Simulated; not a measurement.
Calculated with an electronic-structure code: BaBrO, relaxation

Launch command:

```bash
dft run input.yaml --threads 2 --pin off --max-ram 2560MiB --backend cpu --events-out ev --progress --plain --runs-dir out
```

The input file (plane waves):

```yaml
crystal:
  lattice:
    - [4.331651, 0.0, 0.0]
    - [0.0, 3.878405, 0.0]
    - [0.0, 0.0, 9.667327]
  atoms:
    - { symbol: Ba, position: [0.25, 0.25, 0.104] }
    - { symbol: Ba, position: [0.75, 0.75, 0.896] }
    - { symbol: O, position: [0.25, 0.75, 0.963] }
    - { symbol: O, position: [0.75, 0.25, 0.037] }
    - { symbol: Br, position: [0.25, 0.75, 0.328] }
    - { symbol: Br, position: [0.75, 0.25, 0.672] }
  symmetry: { tolerance: 0.0003 }
kpoints:
  mp_grid: { grid: [4, 5, 2], shift: [0, 0, 0] }
magnetization:
  noncollinear: true
  spin_orbit: true
scf:
  occupations: { method: fermi_dirac }
  lower_state_search: "off"
hamiltonian:
  pseudopotentials: { kind: paw_fr }
  xc: pbe
basis:
  ecutwfc: 420
  fft_grid_basis: typed
relax:
  max_steps: 80
  cell: { p_target: 0.0 }
output:
  forces: true
  stress: true
  eigenvalues: true
  bader: true
  populations: true
  elf: true
  write_potential: true
  volumetric_format: npy
  dos:
    e_range: [-12, 8]
    de: 0.05
    projected: { site_lists: { Ba: [Ba], Br: [Br], O: [O] } }
    method: { smearing: { sigma: 0.1, scheme: gaussian } }
checkpoint:
  read: saved_state
```

Origin of the cell: a known structure type with other elements, at an estimated volume, so it need not be a known compound.

The smearing width isn't typed, so it takes its default of 0.1 eV.

The saved state is a converged single point of the same cell.

Steps («new basis» is an SCF on plane waves selected anew at the same cell):

```
step  ΔF (meV/atom)  max force component (eV/Å)  P (GPa)  volume (Å³)  SCF iterations   step was
   1            0.0                       2.244    18.46       162.41               7   accepted
   2         -386.0                       1.036     6.72       183.38              12   accepted
   3         -500.8                       0.415     1.76       193.65              12   accepted
   4         -522.2                       0.175    -0.14       201.56               9   accepted
   5         -530.5                       0.149    -0.46       197.26              11   accepted
   6         -542.9                       0.127    -0.09       188.89              12   accepted
   7         -555.0                       0.225     0.26       181.95              14   accepted
   8         -574.7                       0.413     0.39       176.06              11   accepted
   9         -601.3                       0.495     0.42       170.96              11   accepted
  10         -623.3                       0.338     0.66       166.15               9   accepted
  11         -633.3                       0.010    -0.17       169.10               9   accepted
  12         -633.5                       0.014     0.12       167.81               8   accepted
  13         -633.5                       0.011     0.01       168.38               8   accepted
  14         -633.5                       0.001     0.00       168.35               9   accepted
  15         -647.6                       0.003     0.59       168.35              10  new basis
  16         -650.3                       0.005     0.21       169.89               9   accepted
  17         -650.5                       0.004    -0.02       170.95               9   accepted
  18         -651.1                       0.004    -0.01       170.95               8  new basis
  19         -651.1                       0.001     0.00       170.85               7   accepted
  20         -651.1                       0.001     0.00       170.85               7  new basis
```

Before:

Space group Pmmn (No. 59); the run's cell has a = 4.332 Å, b = 3.878 Å, c = 9.667 Å, α = 90.00°, β = 90.00°, γ = 90.00°. Shortest distances: Ba–O 2.26 Å, Ba–Br 2.91 Å, O–O 2.99 Å, Br–O 3.53 Å, Ba–Ba 3.53 Å.

The relaxed structure.

Space group P4/nmm (No. 129); the run's cell has a = 4.593 Å, b = 4.592 Å, c = 8.101 Å, α = 90.00°, β = 90.00°, γ = 90.00°. Shortest distances: Ba–O 2.60 Å, Br–Br 3.25 Å, O–O 3.25 Å.

```yaml
crystal:
  lattice:
    - [4.59331, 0.00000, 0.00000]
    - [0.00000, 4.59158, 0.00000]
    - [0.00000, 0.00000, 8.10067]
  atoms:
    - { symbol: Ba, position: [0.25000, 0.25000, 0.14996] }
    - { symbol: Ba, position: [0.75000, 0.75000, 0.85004] }
    - { symbol: O, position: [0.25000, 0.75000, 0.99952] }
    - { symbol: O, position: [0.75000, 0.25000, 0.00048] }
    - { symbol: Br, position: [0.25000, 0.75000, 0.50004] }
    - { symbol: Br, position: [0.75000, 0.25000, 0.49996] }
```

| Property | Result |
| --- | --- |
| Free energy lowered by | 651.1 meV/atom |
| Volume change | 5.19 % |
| Final pressure | 0.00 GPa |
| Relaxation steps listed | 20 |

Caveats: the k mesh is coarse if the cell is a metal; the relaxation held the start's symmetry, so the end may be a saddle point.

Time: 7.4 min on 2 threads of Arm Neoverse V2, on a shared host, peak memory 0.86 GiB, from a saved density.
